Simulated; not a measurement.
**Property card for Gd**

Gd:
```cif
data_Gd
_chemical_formula_sum 'Gd1'
_space_group_name_H-M_alt 'P 1'
_space_group_IT_number 1
_cell_length_a 3.26676
_cell_length_b 3.26676
_cell_length_c 3.26676
_cell_angle_alpha 90.000
_cell_angle_beta 90.000
_cell_angle_gamma 90.000
loop_
_space_group_symop_operation_xyz
  'x, y, z'
loop_
_atom_site_label
_atom_site_type_symbol
_atom_site_fract_x
_atom_site_fract_y
_atom_site_fract_z
_atom_site_occupancy
Gd1 Gd 0.00000 0.00000 0.00000 1
```
Starting moments (μB, in the order of the atoms Gd): 7.9.

Space group Pm-3m (No. 221), simple cubic; conventional cell a = 3.267 Å, b = 3.267 Å, c = 3.267 Å, α = 90.00°, β = 90.00°, γ = 90.00°.

Method: DFT-PBE with PAW potentials. Geometry: relaxed at this level of theory. Other levels are named where they apply.

**Cell and energy**

```yaml
volume_per_atom: 34.86 Å³
density: 7.49 g/cm³
```

**Electronic structure**

```yaml
electronic_character: metallic (no gap)
Density of states at the Fermi level: 1.5 states/eV per atom (mean over ±0.08 eV)
```

**Magnetism**

```yaml
magnetic_order: ferromagnetic
net_moment: 7.90 μB per atom
```

**Mechanics**

```yaml
Bulk modulus (Birch–Murnaghan fit): 259 kbar
Pressure derivative B′: 3.1
Elastic constants (relaxed ions, GPa): C11 = 69.0, C12 = 3.6, C44 = -18.7
mechanical_stability: unstable (C has a negative eigenvalue)
```

The cell is a constructed one: a structure type filled with these elements; neither database checked (COD, Materials Project) lists it. It is not the phase usual at ambient conditions (space group No. 194). The PBE relaxation kept the symmetry of its start. Magnetic state: ferromagnetic, chosen from 3 collinear starts compared on coarse meshes (ties went to the first, and starts can fall back to one state), not a proven ground state. The 4f shell is in the valence, and the state reached may lie above the lowest one. No Hubbard U is applied. As this level gives no gap, shear constants depend on the k-mesh and smearing (Fermi–Dirac, 0.1 eV here). Scalar-relativistic: spin–orbit coupling is off unless named, which matters more the heavier the elements.

Potentials: the later of the program's two PAW sets.
